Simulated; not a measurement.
A calculation with the unnamed code. Plane-wave DFT: natural occupations of the f shells on orthogonalised atomic orbitals at the end of the run, rising, by spin; atoms or cell relaxed as the task says.

```
cell
1.0
     4.5685    0.0000    0.0000
     0.0000    7.7782    0.0000
     0.0000    0.0000    7.5149
Eu Ge Zn
4 2 6
Direct
  0.0000 0.4503 0.7490
  0.0000 0.5497 0.2490
  0.5000 0.0407 0.7529
  0.5000 0.9593 0.2529
  0.5000 0.3405 0.0572
  0.5000 0.6595 0.5572
  0.0000 0.1612 0.0608
  0.0000 0.8388 0.5608
  0.0000 0.1627 0.4445
  0.0000 0.8373 0.9445
  0.5000 0.3328 0.4357
  0.5000 0.6672 0.9357
```

Starting moments (μB): Eu number 1 7.43, Eu number 2 7.43, Eu number 3 7.42, Eu number 4 7.42; others 0.

cell charge: 0 e
spin: collinear
scf start: atoms
lower state search: off
functional: PBE
wave cutoff: 420 eV
k mesh: 8, 4, 4
k shift: 0, 0, 0 mesh steps
gaussian smearing: 0.05 eV
task: relax cell and atoms

Results:

```tsv
shell atom	shell element	shell spin	shell occupation 1 (e)	shell occupation 2 (e)	shell occupation 3 (e)	shell occupation 4 (e)	shell occupation 5 (e)	shell occupation 6 (e)	shell occupation 7 (e)
1	Eu	up	0.94	0.96	0.97	0.97	0.97	0.98	0.99
1	Eu	down	0	0	0	0	0	0.01	0.01
2	Eu	up	0.94	0.96	0.97	0.97	0.97	0.98	0.99
2	Eu	down	0	0	0	0	0	0.01	0.01
3	Eu	up	0.95	0.95	0.96	0.97	0.98	0.98	0.99
3	Eu	down	0	0	0	0	0	0.01	0.01
4	Eu	up	0.95	0.95	0.96	0.97	0.98	0.98	0.99
4	Eu	down	0	0	0	0	0	0.01	0.01
```

Caveats: 4f shell without a U, which puts 4f levels too near the Fermi level; occupations loosely converged; open f or d shells may hold a state above the lowest.

Cost: the PBE cell relaxation behind this (12 atoms in its input) took 9.4 min of wall time on 8 threads of Arm Neoverse V2, with a peak memory of 3 GiB. The command was `dft run input.yaml --threads 8 --pin off --max-ram 14336MiB --backend cpu --events-out ev --progress --plain --runs-dir out`. The host was shared with other jobs. The program was a development build.
